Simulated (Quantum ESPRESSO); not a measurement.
```
GaLaO3
1.0
    2.79741     1.61509     4.48679
   -2.79741     1.61509     4.48679
    0.00000    -3.23017     4.48679
La Ga O
2 2 6
Cartesian
  0.00000   0.00000   3.36509
  0.00000   0.00000  10.09528
  0.00000   0.00000   0.00000
  0.00000   0.00000   6.73019
  1.59214   0.47251   5.60849
 -1.59214  -0.47251   7.85189
 -1.20527   1.14258   5.60849
  1.20527  -1.14258   7.85189
 -0.38687  -1.61509   5.60849
  0.38687   1.61509   7.85189
```
The geometry is a computed Materials Project entry, not a measured one. It is LaGaO3 in R-3c; whether this form has been observed was not checked. Stability against distortions was not tested. The run has no spin polarisation.

A lattice sum over point charges, one formal value an element (La +3, Ga +3, O -2), with no Sternheimer factor, costs far less than a self-consistent run. Taken along the main axis of each site's self-consistent tensor, it gives:

```
site                         V along that axis, point charges (a.u.)
---------------------------  ---------------------------------------
La (atoms 1, 2)                                                0.015
Ga (atoms 3, 4)                                                0.013
O (atoms 5, 6, 7, 8, 9, 10)                                    0.095
```

Q: How do the values of PBE PAW (JTH datasets; density from pw.x of a modified build of Quantum ESPRESSO, gradients reconstructed from it by a script) compare?

A: 
| site | Vzz, PAW (a.u.) | PAW over point charges |
|---|---|---|
| La | 1.182 | 80 |
| Ga | 0.063 | 5.1 |
| O | 0.614 | 6.5 |
  Cores are frozen. Against all-electron runs on small test molecules, this scheme's |Vzz| missed by −8 % on Ga, −2 to +6 % on O. La had no test against all-electron runs. Spin–orbit coupling is left out, a limit on La.
